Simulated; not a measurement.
## A decomposition energy, worked out: BaH4

All numbers below come from DFT PBE, scalar-relativistic, plane waves, PAW. Settings: cutoff 420 eV, Γ-centred meshes spaced at most about 0.3 Å⁻¹, and about 0.25 Å⁻¹ or finer for metals (2π included), Gaussian smearing. No spin polarisation.

The zero of energy is the elements' standard structures at the same level (H₂ as a molecule); no fitted shifts are applied.

All energies are static (0 K, no zero-point motion). With hydrogen, zero-point motion can shift formation energies by some tens of meV/atom.

A trial structure of BaH4 (reached from: random cell; relaxed: space group P6/mmm (No. 191), a = 4.599 Å, c = 3.974 Å) has a formation energy of 0.008 eV/atom. It holds H–H pairs (shortest 0.85 Å). At its composition the lowest mixture among the elements and 1 reference phase computed alike (others may be missing) consists of these:

```json
{"phase": "H2 (gas)", "source": "element", "ΔE_f (eV/atom)": "0.000"}
{"phase": "BaH2 (Pnma)", "source": "Materials Project", "ΔE_f (eV/atom)": "-0.511"}
```

Task: Write the balanced decomposition and find its energy per atom, per formula unit and per mole of formula units.

Result: Balancing Ba and H gives BaH4 → H2 + BaH2. The left side holds 5 atoms, and the products take 2/5 (H2) and 3/5 (BaH2) of them. The mixture therefore lies at 2/5 × (0.000) + 3/5 × (-0.511) = -0.307 eV/atom. The reaction energy is -0.307 − (0.008) = -0.315 eV/atom. Times 5 atoms that is -1.575 eV per BaH4, and times 96.485 it is -152 kJ per mole of BaH4. Decomposition is downhill, so the trial structure is unstable against this mixture. Entropy of the gas would favour the products further at finite temperature.
